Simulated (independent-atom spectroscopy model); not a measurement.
# YZnPd: X-ray fluorescence

Material: YZnPd, density 7.419 g/cm³ (from a DFT-relaxed cell). Calculated with the Sherman equation for a thick sample under monochromatic light: primary fluorescence only, ideal detector. Only a fixed set of main lines is modelled (Kα, Kβ; from Sc Lℓ, Lη, Lα, Lβ1-4,6,15, Lγ1-3; from Gd Mα and Mβ, which are rough), and Siegbahn partners within 80 eV are merged at their weighted mean. Lines under 1 keV or 0.3 % are left out.

Input settings:

```yaml
task: "xrf"
elements: ["Y", "Zn", "Pd"]
counts: [1, 1, 1]
density: 7.419   # g/cm^3
photon_energy: 12.0   # keV
incidence_angle: 90   # deg
take_off_angle: 30   # deg
```

Conditions: 12 keV photons, incidence 90°, take-off 30° from the surface.

```csv
energy (keV),assignment,relative intensity,depth (μm)
2.838,"Pd Lα1,2",0.62,0.59
8.631,"Zn Kα1,2",100.0,4.4
9.572,"Zn Kβ1,3",16.7,5.4
```

The depth is the 1/e sampling depth of each line in this geometry.

No peak is listed for Y: its lines are not excited, lie outside the range or fall under the cut.
